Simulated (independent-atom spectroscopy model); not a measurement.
## X-ray reflectivity of GaN / Be / GaAs / Zr / Si

Model calculation of the specular X-ray reflectivity by Parratt recursion with Névot-Croce roughness and Henke factors; no beam divergence or background; θ is the grazing angle of incidence, not 2θ. Photon energy 8047.8 eV; layers from the top.

| layer | density (g/cm³) | thickness (nm) | roughness of its top (nm) |
| --- | --- | --- | --- |
| GaN | 5.56 | 2.91 | 0.57 |
| Be | 1.78 | 2.17 | 0.13 |
| GaAs | 4.97 | 10.4 | 0.68 |
| Zr | 5.56 | 4.4 | 0.56 |
| Si | 2.33 | substrate | 0.35 |

(θ (°), log₁₀ R): (0.100, -0.01), (0.150, -0.01), (0.200, -0.02), (0.250, -0.05), (0.300, -0.24), (0.350, -1.54), (0.400, -1.38), (0.450, -1.56), (0.500, -3.20), (0.550, -1.86), (0.600, -1.61), (0.650, -1.80), (0.700, -2.28), (0.750, -2.30), (0.800, -2.08), (0.850, -2.13), (0.900, -2.42), (0.950, -2.76), (1.000, -2.73), (1.050, -2.70), (1.100, -2.91), (1.150, -3.42), (1.200, -3.80), (1.250, -3.55), (1.300, -3.55), (1.350, -3.85), (1.400, -4.48), (1.450, -5.15), (1.500, -4.97), (1.550, -4.60), (1.600, -4.31), (1.650, -4.26), (1.700, -4.58), (1.750, -5.66), (1.800, -4.83), (1.850, -4.39), (1.900, -4.40), (1.950, -4.77), (2.000, -5.12), (2.050, -4.66), (2.100, -4.46), (2.150, -4.58), (2.200, -4.98), (2.250, -5.11), (2.300, -4.75), (2.350, -4.64), (2.400, -4.79), (2.450, -5.21), (2.500, -5.40), (2.550, -5.07), (2.600, -4.95), (2.650, -5.07), (2.700, -5.43), (2.750, -5.75), (2.800, -5.48), (2.850, -5.29), (2.900, -5.33), (2.950, -5.60), (3.000, -5.92), (3.050, -5.76)

The reflectivity stays below one half from 0.35° on. Away from its ends the grid shows 12 minima deeper than 0.02 in log₁₀ R, and log₁₀ R is -5.8 at 3.05°.
